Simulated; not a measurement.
Input file for the program:

Input:
```yaml
crystal:
  lattice:
    - [3.0974343191, 0.0, 0.0]
    - [-1.5487171595, 2.6824568069, 0.0]
    - [0.0, 0.0, 12.4354582512]
  atoms:
    - { symbol: Si, position: [0.6666666667, 0.3333333333, 0.25] }
    - { symbol: Si, position: [0.3333333333, 0.6666666667, 0.75] }
    - { symbol: Mo, position: [0.6666666667, 0.3333333333, 0.9071106852] }
    - { symbol: Mo, position: [0.3333333333, 0.6666666667, 0.0928893148] }
    - { symbol: Mo, position: [0.3333333333, 0.6666666667, 0.4071106852] }
    - { symbol: Mo, position: [0.6666666667, 0.3333333333, 0.5928893148] }
    - { symbol: C, position: [0.0, 0.0, 0.0] }
    - { symbol: C, position: [0.0, 0.0, 0.5] }
kpoints:
  mp_grid: { grid: [15, 15, 4] }
basis: { xc_grid: 2 }
hamiltonian:
  xc: pbe
  pseudopotentials: { paw: { folder: ./paw }, kind: paw }
scf:
  occupations: { method: gaussian, width: 0.05 }
relax:
  f_tol: 0.01
  max_steps: 60
  cell: { stress_tol: 0.015 }
output: { eigenvalues: true }
```

Output (shortened):

```
Pseudopotential: Si, paw, valence charge 4
Pseudopotential: Mo, paw, valence charge 14
Pseudopotential: C, paw, valence charge 4
Functional definition: PBE
Crystal: 8 atoms, lattice volume = 103.323 Å³
Basis set: ecut = 420 eV, 2009 PW (Γ), exchange–correlation on 48×48×180 points (8 copies of the dense FFT grid, shifted against one another)
Bands: 44, of which v1, the nominal top of the filled ones, is band 36 counted from 1 (35 counted from 0)
Symmetry: 24 space group operations
Space group: P63/mmc (ITA 194), of the structure as read, at distance tolerance 4.7e-5 Å
k-points: 81 of 900
SCF iter   1: F=—  HF=-21606.447864 eV  |F-HF|=—  |Δ(HF+E_count)|=         —  Δρ=1.43e-1  dr2=3.34e1  ethr=3.10e-3  ⟨swp⟩=6.2  Hψ=13687  notcnv=0
preconditioner: auto → Kerker (q_TF=auto, 2.569 Å⁻¹)
SCF iter   2: F=—  HF=-21599.992620 eV  |F-HF|=—  |Δ(HF+E_count)|=    6.46e0  Δρ=6.10e-2  dr2=5.93e0  ethr=3.10e-3  ⟨swp⟩=3.0  Hψ=7621  notcnv=0  defer=191
SCF iter   3: F=—  HF=-21598.752999 eV  |F-HF|=—  |Δ(HF+E_count)|=    1.24e0  Δρ=1.24e-2  dr2=9.39e-2  ethr=3.10e-3  ⟨swp⟩=2.9  Hψ=6057  notcnv=0  defer=192
SCF iter   4: F=—  HF=-21598.756061 eV  |F-HF|=—  |Δ(HF+E_count)|=   3.06e-3  Δρ=2.27e-3  dr2=7.19e-3  ethr=1.30e-4  ⟨swp⟩=2.9  Hψ=6598  notcnv=0  defer=184
SCF iter   5: F=—  HF=-21598.754991 eV  |F-HF|=—  |Δ(HF+E_count)|=   1.07e-3  Δρ=4.46e-4  dr2=2.36e-4  ethr=9.99e-6  ⟨swp⟩=2.2  Hψ=4588  notcnv=0  defer=184
SCF iter   6: F=—  HF=-21598.754977 eV  |F-HF|=—  |Δ(HF+E_count)|=   1.41e-5  Δρ=1.01e-4  dr2=1.00e-5  ethr=3.28e-7  ⟨swp⟩=2.2  Hψ=5122  notcnv=0  defer=184
SCF iter   7: F=—  HF=-21598.754988 eV  |F-HF|=—  |Δ(HF+E_count)|=   1.16e-5  Δρ=2.31e-5  dr2=8.75e-7  ethr=1.39e-8  ⟨swp⟩=2.1  Hψ=5077  notcnv=0  defer=184
SCF iter   8: F=-21598.754988 eV  HF=-21598.754988 eV  |F-HF|=2.40e-8  |Δ(HF+E_count)|=   1.71e-7  Δρ=4.46e-6  dr2=3.00e-8  ethr=1.39e-10  ⟨swp⟩=11.6  Hψ=15524  notcnv=0
SCF 1 converged in 8 iterations: F = -21598.754988 eV  dr2 = 3.00e-8
relax step   1: F+E_penalty+E_count = -21598.75498790 eV  Δ(F+E_penalty+E_count) = +0.000e0 eV  max|allowed force component| = 4.108e-2 eV/Å  Δτ_max = 0.0000 Å  P = +0.042 GPa  Ω = 103.323 Å³  (8 SCF iters, dr2 threshold 1.00e-7 eV, accepted)
Crystal: 8 atoms, lattice volume = 103.331 Å³
iter 1 solved again at ethr=1.14e-6 eV; its pass at ethr=3.10e-3 eV (dr2=8.20e-4 eV) is discarded
SCF iter   1: F=—  HF=-21598.756016 eV  |F-HF|=—  |Δ(HF+E_count)|=         —  Δρ=6.48e-4  dr2=7.21e-4  ethr=1.14e-6  ⟨swp⟩=2.6  Hψ=16093  notcnv=0
preconditioner: auto → Kerker (q_TF=auto, 2.569 Å⁻¹)
SCF iter   2: F=—  HF=-21598.755927 eV  |F-HF|=—  |Δ(HF+E_count)|=   8.90e-5  Δρ=3.58e-4  dr2=2.18e-4  ethr=1.00e-6  ⟨swp⟩=1.3  Hψ=3600  notcnv=0
SCF iter   3: F=—  HF=-21598.755898 eV  |F-HF|=—  |Δ(HF+E_count)|=   2.88e-5  Δρ=7.31e-5  dr2=1.62e-5  ethr=3.03e-7  ⟨swp⟩=2.0  Hψ=4595  notcnv=0
SCF iter   4: F=—  HF=-21598.755895 eV  |F-HF|=—  |Δ(HF+E_count)|=   3.25e-6  Δρ=1.94e-5  dr2=1.05e-6  ethr=2.25e-8  ⟨swp⟩=2.0  Hψ=4938  notcnv=0
iter 5 did not close the SCF: its close was put off for the readings that it lacked (scf_convergence_deferred on its scf_iter line)
SCF iter   5: F=-21598.755895 eV  HF=-21598.755895 eV  |F-HF|=1.19e-8  |Δ(HF+E_count)|=   2.13e-7  Δρ=6.80e-6  dr2=3.60e-8  ethr=1.46e-9  ⟨swp⟩=2.0  Hψ=5085  notcnv=0
SCF iter   6: F=-21598.755895 eV  HF=-21598.755895 eV  |F-HF|=3.06e-10  |Δ(HF+E_count)|=   3.69e-9  Δρ=1.04e-6  dr2=1.16e-9  ethr=5.01e-11  ⟨swp⟩=1.9  Hψ=9528  notcnv=0
SCF 2 converged in 6 iterations: F = -21598.755895 eV  dr2 = 1.16e-9
relax step   2: F+E_penalty+E_count = -21598.75589462 eV  Δ(F+E_penalty+E_count) = -9.067e-4 eV  max|allowed force component| = 7.768e-3 eV/Å  Δτ_max = 0.0016 Å  P = +0.029 GPa  Ω = 103.331 Å³  energy of the carried Pulay correction = -4.173e-6 eV  (6 SCF …
Crystal: 8 atoms, lattice volume = 103.330 Å³
iter 1 solved again at ethr=1.66e-8 eV; its pass at ethr=3.10e-3 eV (dr2=1.20e-5 eV) is discarded
SCF iter   1: F=—  HF=-21598.755902 eV  |F-HF|=—  |Δ(HF+E_count)|=         —  Δρ=7.10e-5  dr2=9.30e-6  ethr=1.66e-8  ⟨swp⟩=2.6  Hψ=15783  notcnv=0
preconditioner: auto → Kerker (q_TF=auto, 2.569 Å⁻¹)
SCF iter   2: F=—  HF=-21598.755912 eV  |F-HF|=—  |Δ(HF+E_count)|=   9.99e-6  Δρ=3.67e-5  dr2=2.62e-6  ethr=1.29e-8  ⟨swp⟩=2.0  Hψ=3897  notcnv=0
SCF iter   3: F=—  HF=-21598.755911 eV  |F-HF|=—  |Δ(HF+E_count)|=   4.49e-7  Δρ=9.68e-6  dr2=2.50e-7  ethr=3.64e-9  ⟨swp⟩=2.0  Hψ=4484  notcnv=0
iter 4 did not close the SCF: its close was put off for the readings that it lacked (scf_convergence_deferred on its scf_iter line)
SCF iter   4: F=-21598.755911 eV  HF=-21598.755911 eV  |F-HF|=3.81e-9  |Δ(HF+E_count)|=   5.12e-8  Δρ=2.27e-6  dr2=6.95e-9  ethr=3.47e-10  ⟨swp⟩=2.0  Hψ=5041  notcnv=0
iter 5 did not close the SCF: its close was put off for the readings that it lacked (scf_convergence_deferred on its scf_iter line)
SCF iter   5: F=-21598.755911 eV  HF=-21598.755911 eV  |F-HF|=5.82e-11  |Δ(HF+E_count)|=   1.58e-9  Δρ=4.81e-7  dr2=2.13e-10  ethr=9.66e-12  ⟨swp⟩=2.0  Hψ=5022  notcnv=0
SCF iter   6: F=-21598.755911 eV  HF=-21598.755911 eV  |F-HF|=3.64e-12  |Δ(HF+E_count)|=  1.82e-11  Δρ=1.12e-7  dr2=1.81e-11  ethr=1.00e-12  ⟨swp⟩=1.9  Hψ=7808  notcnv=0
SCF 3 converged in 6 iterations: F = -21598.755911 eV  dr2 = 1.81e-11
relax step   3: F+E_penalty+E_count = -21598.75591121 eV  Δ(F+E_penalty+E_count) = -1.659e-5 eV  max|allowed force component| = 1.445e-3 eV/Å  Δτ_max = 0.0004 Å  P = -0.004 GPa  Ω = 103.330 Å³  energy of the carried Pulay correction = -3.976e-6 eV  (6 SCF …
Crystal: 8 atoms, lattice volume = 103.330 Å³
iter 1 solved again at ethr=3.50e-8 eV; its pass at ethr=3.10e-3 eV (dr2=2.52e-5 eV) is discarded
SCF iter   1: F=—  HF=-21598.755924 eV  |F-HF|=—  |Δ(HF+E_count)|=         —  Δρ=2.03e-5  dr2=1.69e-8  ethr=3.50e-8  ⟨swp⟩=3.8  Hψ=23545  notcnv=0
preconditioner: auto → Kerker (q_TF=auto, 2.569 Å⁻¹)
SCF iter   2: F=—  HF=-21598.755936 eV  |F-HF|=—  |Δ(HF+E_count)|=   1.22e-5  Δρ=1.04e-5  dr2=4.32e-9  ethr=2.35e-11  ⟨swp⟩=2.8  Hψ=7043  notcnv=0
SCF iter   3: F=—  HF=-21598.755936 eV  |F-HF|=—  |Δ(HF+E_count)|=   2.35e-7  Δρ=1.02e-6  dr2=1.28e-10  ethr=6.00e-12  ⟨swp⟩=2.1  Hψ=5009  notcnv=0
SCF iter   4: F=—  HF=-21598.755936 eV  |F-HF|=—  |Δ(HF+E_count)|=   1.81e-9  Δρ=1.41e-7  dr2=1.10e-11  ethr=1.00e-12  ⟨swp⟩=1.0  Hψ=3564  notcnv=0
iter 5 did not close the SCF: its close was put off for the readings that it lacked (scf_convergence_deferred on its scf_iter line)
SCF iter   5: F=-21598.755936 eV  HF=-21598.755936 eV  |F-HF|=7.28e-12  |Δ(HF+E_count)|=    0.00e0  Δρ=3.65e-8  dr2=1.46e-12  ethr=1.00e-12  ⟨swp⟩=1.0  Hψ=3564  notcnv=0
iter 6 did not close the SCF: its close was put off for the readings that it lacked (scf_convergence_deferred on its scf_iter line)
SCF iter   6: F=-21598.755936 eV  HF=-21598.755936 eV  |F-HF|=3.64e-12  |Δ(HF+E_count)|=  3.64e-12  Δρ=8.64e-9  dr2=8.98e-14  ethr=1.00e-12  ⟨swp⟩=1.0  Hψ=3564  notcnv=0
iter 7 did not close the SCF: its close was put off for the readings that it lacked (scf_convergence_deferred on its scf_iter line)
SCF iter   7: F=-21598.755936 eV  HF=-21598.755936 eV  |F-HF|=3.64e-12  |Δ(HF+E_count)|=  7.28e-12  Δρ=4.96e-9  dr2=3.78e-14  ethr=1.00e-12  ⟨swp⟩=1.0  Hψ=3564  notcnv=0
iter 8 did not close the SCF: its close was put off for the readings that it lacked (scf_convergence_deferred on its scf_iter line)
SCF iter   8: F=-21598.755936 eV  HF=-21598.755936 eV  |F-HF|=1.09e-11  |Δ(HF+E_count)|=  1.46e-11  Δρ=2.35e-9  dr2=7.83e-15  ethr=1.00e-12  ⟨swp⟩=1.0  Hψ=3564  notcnv=0
SCF iter   9: F=-21598.755936 eV  HF=-21598.755936 eV  |F-HF|=0.00e0  |Δ(HF+E_count)|=  1.09e-11  Δρ=1.77e-10  dr2=2.54e-17  ethr=1.00e-12  ⟨swp⟩=2.0  Hψ=8641  notcnv=0
SCF 4 converged in 9 iterations: F = -21598.755936 eV  dr2 = 2.54e-17
relax step   4: F+E_penalty+E_count = -21598.75593615 eV  Δ(F+E_penalty+E_count) = -2.494e-5 eV  max|allowed force component| = 1.460e-3 eV/Å  Δτ_max = 0.0000 Å  P = -0.004 GPa  Ω = 103.330 Å³  stress off target by 9.13e-3 GPa  SCF on the basis re-selected at …
basis re-selected at this cell: Δ(F+E_penalty+E_count) = -2.494e-5 eV, ΔP = +0.000 GPa vs the last step
the relaxation is at rest under the 24 symmetry operations that the run kept from its start: a minimum is not shown …
SCF converged after 9 iterations
Stability not checked: this state was not tested for a lower state beside it, because too few of the mixer's solves of this state at the end of the SCF gave a …
Free energy (F): -21598.755936 eV
Harris-Foulkes:  -21598.755936 eV  (|F-HF|=0.00e0)
Internal energy: -21598.751171 eV  (E = F + TS)
E sigma→0 (E₀):  -21598.753554 eV
Entropy (-TS):   -0.004765 eV (-0.596 meV/atom)
Fermi energy:    17.522063 eV
--- Per-component energies (eV) ---
  E_band       = -291.243882
  E_kinetic    = 1947.708196
  E_local      = -4863.642367  (includes V_loc(G=0)·N_el)
  E_nonlocal   = 685.812116
  E_hartree    = 1844.809654
  E_xc         = -914.979249
  E_vxc        = -1094.740624  (∫ρ·V_xc dr)
  E_paw        = -14069.589296  (= ΣΔE_a)
  E_vpaw       = -656.000814  (= ΣTr[D̂ρ^β])
  E_aug_tail   = 0.000303  (compensation charges beyond the density's cutoff)
  E_ewald      = -6228.870528
  E_smearing   = -0.004765  (= −TS)
  E_closure    = 0.000000  (closes the sum)
  Σ components = -21598.755936   (vs F -21598.755936, Δ=0.00e0)
  [band-id]    e_kinetic+e_local+e_nonlocal+2·e_hartree+e_vxc+e_vpaw+e_augmentation_tail = -291.243882   (vs E_band -291.243882, Δ=1.34e-7)
--- Forces (eV/Å), atoms counted from 1 ---
  atom   1  Si     0.00000000     0.00000000     0.00000000
  atom   2  Si     0.00000000     0.00000000     0.00000000
  atom   3  Mo     0.00000000     0.00000000     0.00146036
  atom   4  Mo     0.00000000     0.00000000    -0.00146036
  atom   5  Mo     0.00000000     0.00000000     0.00146036
  atom   6  Mo     0.00000000     0.00000000    -0.00146036
  atom   7  C      0.00000000     0.00000000     0.00000000
  atom   8  C      0.00000000     0.00000000     0.00000000
  max |Σ_I F_I| component: 6.48e-17 eV/Å
--- Stress (GPa, compression-positive) ---
       -0.001126       0.000000       0.000000
        0.000000      -0.001126       0.000000
        0.000000       0.000000      -0.009126
  P = ⅓ Tr σ = -0.0038 GPa (-0.038 kbar)
--- Band table (eV; the first three rows and the last of 81) ---
  k-point 0: bands = ["-44.0765", "-44.0759", "-43.9913", "-43.9906", "-18.5083", "-18.4891", "-17.9730", "-17.9669", "-17.9669", "-17.9659", "-17.9659", "-17.9519", "-17.8925", "-17.8925", "-17.8915", "-17.8915", "4.2887", "4.6171", "6.6311", "7.4886", …
  k-point 1: bands = ["-44.0764", "-44.0760", "-43.9912", "-43.9907", "-18.5056", "-18.4920", "-17.9698", "-17.9667", "-17.9667", "-17.9661", "-17.9661", "-17.9549", "-17.8923", "-17.8923", "-17.8917", "-17.8917", "4.3289", "4.5586", "6.7510", "7.3484", …
  k-point 2: bands = ["-44.0762", "-44.0762", "-43.9909", "-43.9909", "-18.4989", "-18.4989", "-17.9664", "-17.9664", "-17.9664", "-17.9664", "-17.9622", "-17.9622", "-17.8920", "-17.8920", "-17.8920", "-17.8920", "4.4350", "4.4350", "7.0406", "7.0406", …
  k-point 80: bands = ["-43.9742", "-43.9742", "-43.9737", "-43.9737", "-18.3912", "-18.3912", "-18.3735", "-18.3735", "-18.3700", "-18.3700", "-18.1709", "-18.1709", "-18.0194", "-18.0194", "-18.0102", "-18.0102", "5.6473", "5.6473", "10.2887", "10.2887", …
--- Relaxed structure (3 steps of the walk, 3 accepted, 1 SCFs on fresh bases) ---
  F+E_penalty+E_count = -21598.75593615 eV   max|allowed force component| = 1.460e-3 eV/Å   (the final SCF, on the basis selected at the relaxed cell)
  cell:  # Å, volume = 103.3303 Å³
    - [3.1026826907443614, -2.891641930600454e-11, 0.0]
    - [-1.5513413453471383, 2.687002030081332, 0.0]
    - [0.0, 0.0, 12.394309130464979]
  atoms:
    - { symbol: Si, position: [0.6666666666666665, 0.3333333333333333, 0.25] }
    - { symbol: Si, position: [0.3333333333333333, 0.6666666666666666, 0.7499999999999999] }
    - { symbol: Mo, position: [0.6666666666666665, 0.3333333333333333, 0.9069561110977042] }
    - { symbol: Mo, position: [0.3333333333333333, 0.6666666666666666, 0.09304388890229558] }
    - { symbol: Mo, position: [0.3333333333333333, 0.6666666666666666, 0.40695611109770435] }
    - { symbol: Mo, position: [0.6666666666666665, 0.3333333333333333, 0.5930438889022954] }
    - { symbol: C, position: [0.0, 0.0, 0.0] }
    - { symbol: C, position: [0.0, 0.0, 0.5] }
```

Cost: roughly 2.1 core-minutes on shared cores.

Space group P6_3/mmc. The start of the workflow was typed in or built on a structure type; neither database checked (COD, Materials Project) lists it. Its standing as an ambient phase is unchecked. The PBE relaxation kept the symmetry of its start; whether a distortion lowers the energy is not shown. The run is not spin-polarised. Spin–orbit coupling is left out wherever it is not named.

Potentials: the earlier of the program's two PAW sets.

The program is a plane-wave DFT code.
